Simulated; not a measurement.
SiO2 in space group P3_221 (No. 154; Si on 3a, O on 6c) under volume change, DFT-PBEsol with PAW potentials, shape and atoms relaxed at each volume.

| V (Å³/atom) | E − E(relaxed) (meV/atom) | P (GPa) | gap on the k-mesh (eV) |
|---|---|---|---|
| 11.666 | ? | ? | ? |
| 12.051 | 5.3 | 2.36 | 5.89 |
| 12.436 | 1.3 | 1.07 | 5.81 |
| 12.820 | 0.0 | 0.01 | 5.73 |
| 13.205 | 1.0 | -0.84 | 5.66 |
| 13.589 | ? | ? | ? |
| 13.974 | 8.2 | -2.07 | 5.49 |

Complete the blanks.


- 11.666, E − E(relaxed) (meV/atom): 12.8
- 11.666, P (GPa): 3.93
- 11.666, gap on the k-mesh (eV): 5.98
- 13.589, E − E(relaxed) (meV/atom): 3.9
- 13.589, P (GPa): -1.60
- 13.589, gap on the k-mesh (eV): 5.59

What does a third-order Birch–Murnaghan fit give for V₀, B₀ and B′?

V₀ = 12.82 Å³/atom, B₀ = 31.6 GPa, B′ = 5.9.

How does the gap respond to pressure near equilibrium?

dE_g/d ln V ≈ -2.7 eV, so dE_g/dP = −(dE_g/d ln V)/B₀ ≈ 84 meV/GPa (for the gap sampled on this mesh).

The cell was relaxed with PBEsol under the symmetry of its start.

Potentials: the earlier of the program's two PAW sets. The files were generated under PBE; for other functionals the program regenerates the frozen cores, and for LDA and PBEsol the local potential too.
